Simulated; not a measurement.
**Question.** Each is relaxed and computed with PBEsol in a plane-wave PAW code. Which is the only metal?
A. YSiNO2, P4/mmm (Y on 1b, Si on 1c, N on 1d, O on 2f)
B. ScSi, CsCl type
C. SiGeC2, P-4m2 (Si on 1a, C on 2g, Ge on 1c)
D. CdSiN2, R-3m (Cd on 3a, Si on 3b, N on 6c)

**Answer.** B, ScSi, CsCl type. ScSi: metal; SiGeC2: gap 1.38 eV (indirect); YSiNO2: gap 1.51 eV (indirect); CdSiN2: gap 1.26 eV (indirect). Constructed cells (a structure type filled with these elements, in neither database checked): ScSi, CsCl type. Typed or built starts, not in the databases checked: SiGeC2, P-4m2 (Si on 1a, C on 2g, Ge on 1c); YSiNO2, P4/mmm (Y on 1b, Si on 1c, N on 1d, O on 2f); CdSiN2, R-3m (Cd on 3a, Si on 3b, N on 6c). Unstable at this level: ScSi, CsCl type; YSiNO2, P4/mmm (Y on 1b, Si on 1c, N on 1d, O on 2f). All cells were relaxed under the symmetry of their starts (and spin orders); stability against distortions was not tested throughout. Rows with no word on spin ran without spin polarisation. Spin–orbit coupling is left out wherever it is not named.

Potentials: the earlier of the program's two PAW sets. The files were generated under PBE; for other functionals the program regenerates the frozen cores, and for LDA and PBEsol the local potential too.
